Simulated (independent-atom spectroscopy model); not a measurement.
Neutron scattering length density of CuSO₄

Material: CuSO₄, density 3.939 g/cm³ (from a DFT-relaxed cell). Calculated from tabulated bound coherent scattering lengths (real part) and cross sections, with absorption scaled as 1/v; nuclear scattering only.

Wavelength 1 Å.

* Scattering length density: 5.02 × 10⁻⁶ Å⁻²
* Critical q: 0.0159 Å⁻¹
* Absorption coefficient: 0.0356 cm⁻¹
* Incoherent coefficient: 0.00828 cm⁻¹
* N × coherent cross section (no crystal structure): 0.378 cm⁻¹
* 1/e length, absorption and incoherent: 228 mm
* X-ray scattering length density at Cu Kα (rₑNΣf₁, Henke): 31.6 × 10⁻⁶ Å⁻²
